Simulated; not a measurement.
According to the unnamed program at the PBEsol level (PAW), OsN3 in the ReO3 type structure (Pm-3m) relaxes to a = 3.789 Å. Os has 6 nearest neighbours from 1.89 Å (octahedral); N has 2 nearest neighbours from 1.89 Å (linear). Its formation energy from the elements is 1.29 eV/atom, with no fitted shifts.

Electronic character: metallic (no gap). The magnetic state found is non-magnetic (starting moments vanished).

The bulk modulus is 2390 kbar.

The start of the workflow was typed in or built on a structure type; neither database checked (COD, Materials Project) lists it. Whether it is the stable phase at ambient conditions was not checked. The cell was relaxed with PBEsol under the symmetry of its start; whether a distortion lowers the energy is not shown. The workflow began spin-polarised and lost its moments. The cell computed holds one magnetic atom, so no antiferromagnetic order was within reach. Its formation energy is positive at this level, so the cell may be metastable or incomplete. The references are the lowest solids computed at this level, not always the standard phases (solids in place of the gases). Scalar-relativistic: spin–orbit coupling is off unless named, which matters more the heavier the elements.

Potentials: the earlier of the program's two PAW sets. The files were generated under PBE; for other functionals the program regenerates the frozen cores, and for LDA and PBEsol the local potential too.
